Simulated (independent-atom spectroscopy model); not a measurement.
**Simulated characterisation of BaTiO₃**

Density 6.02 g/cm³ (nominal value); formula mass 233 g/mol; mass fractions Ba 58.9 %, Ti 20.5 %, O 20.6 %.

**Photon attenuation.** Mixture-rule values, computed from tabulated elemental coefficients (Elam et al. 2002): photoabsorption, coherent and incoherent scattering.

| hν (keV) | μ/ρ (cm²/g) | half-value layer (mm) | photo (%) | coherent (%) | incoherent (%) |
| --- | --- | --- | --- | --- | --- |
| 10.2 | 126.6 | 0.00910 | 98.4 | 1.5 | 0.1 |
| 18.4 | 25.96 | 0.0444 | 95.7 | 3.9 | 0.4 |
| 30 | 6.931 | 0.166 | 90.8 | 7.5 | 1.7 |
| 50 | 8.413 | 0.137 | 95.7 | 2.8 | 1.5 |
| 62.6 | 4.658 | 0.247 | 93.8 | 3.6 | 2.7 |
| 100 | 1.380 | 0.834 | 86.0 | 5.4 | 8.7 |
| 122.1 | 0.8422 | 1.37 | 80.1 | 6.2 | 13.7 |
| 150 | 0.5228 | 2.20 | 71.8 | 6.9 | 21.3 |
| 200 | 0.2907 | 3.96 | 57.1 | 7.3 | 35.6 |
| 661.7 | 0.07638 | 15.1 | 9.4 | 2.8 | 87.8 |

**Electron-excited X-ray lines.** Calculated thin-foil intensities (RBEB ionisation, xraylib yields and rates) for an ideal detector. Only a fixed set of main lines is modelled (Kα, Kβ; from Sc Lℓ, Lη, Lα, Lβ1-4,6,15, Lγ1-3; from Gd Mα and Mβ, which are rough), and Siegbahn partners within 80 eV are merged at their weighted mean. Lines under 0.5 % are left out.

Conditions: 200 keV beam, spectrum up to 10 keV.

```tsv
energy (keV)	assignment	relative intensity
0.395	Ti Lℓ	6.1
0.401	Ti Lη	2.2
0.452	Ti Lα1,2	14.8
0.458	Ti Lβ1	5.5
0.525	O Kα1,2	100.0
0.529	Ti Lβ3,4	2.0
3.954	Ba Lℓ	2.3
4.331	Ba Lη	0.74
4.465	Ba Lα1,2	60.0
4.509	Ti Kα1,2	67.1
4.827	Ba Lβ1	26.7
4.897	Ba Lβ3,4	10.5
4.932	Ti Kβ1,3	8.7
4.994	Ba Lβ6	0.52
5.157	Ba Lβ2,15	9.5
5.531	Ba Lγ1	4.3
5.804	Ba Lγ2,3	2.4
```

**Photoelectron survey.** Simulated survey. Each area is atoms × Dirac-Hartree-Slater cross section × dipole angular factor (unpolarised light) × TPP-2M mean free path, with flat transmission and tabulated elemental binding energies, so there are no chemical shifts. The TPP-2M gap parameter is 3.2 eV. Listed are full shells bound by more than 14 eV, with kinetic energy above 150 eV and area above 1 % of the strongest (a doublet is listed only if both partners pass the cuts on binding and kinetic energy, and then whole if its stronger partner passes 1 %); Auger lines and the 2s levels of N, O and F are left out, and shallow levels are bands in real solids.

Conditions: photon energy 1486.7 eV, 54.7° between source and analyser.

```csv
binding energy (eV),assignment,relative intensity
14.8,Ba 5p3/2,2.7
17.0,Ba 5p1/2,1.4
30.3,Ba 5s,1.4
32.6,Ti 3p,5.5
58.7,Ti 3s,3.2
89.9,Ba 4d5/2,22.7
92.6,Ba 4d3/2,15.7
178.6,Ba 4p3/2,17.0
192.0,Ba 4p1/2,8.3
253.5,Ba 4s,6.8
453.8,Ti 2p3/2,26.6
460.2,Ti 2p1/2,13.7
532.0,O 1s,43.0
560.9,Ti 2s,15.8
780.5,Ba 3d5/2,100.0
795.7,Ba 3d3/2,68.1
1063.0,Ba 3p3/2,33.0
1137.0,Ba 3p1/2,13.4
1293.0,Ba 3s,6.8
```

**X-ray fluorescence.** Simulated primary fluorescence of a thick homogeneous sample (Sherman equation, xraylib cascade cross sections); no secondary enhancement or detector response. Only a fixed set of main lines is modelled (Kα, Kβ; from Sc Lℓ, Lη, Lα, Lβ1-4,6,15, Lγ1-3; from Gd Mα and Mβ, which are rough), and Siegbahn partners within 80 eV are merged at their weighted mean. Lines under 1 keV or 0.3 % are left out.

Conditions: 12 keV photons, incidence 60°, take-off 40° from the surface.

```csv
energy (keV),assignment,relative intensity,depth (μm)
3.954,Ba Lℓ,2.9,2.9
4.331,Ba Lη,1.4,3.5
4.465,"Ba Lα1,2",97.1,3.7
4.509,"Ti Kα1,2",100.0,3.8
4.827,Ba Lβ1,64.3,4.3
4.897,"Ba Lβ3,4",29.6,4.5
4.932,"Ti Kβ1,3",15.5,4.5
4.994,Ba Lβ6,0.68,3.0
5.157,"Ba Lβ2,15",13.1,3.2
5.531,Ba Lγ1,5.1,2.1
5.804,"Ba Lγ2,3",3.0,1.9
```

The depth is the 1/e sampling depth of each line in this geometry.
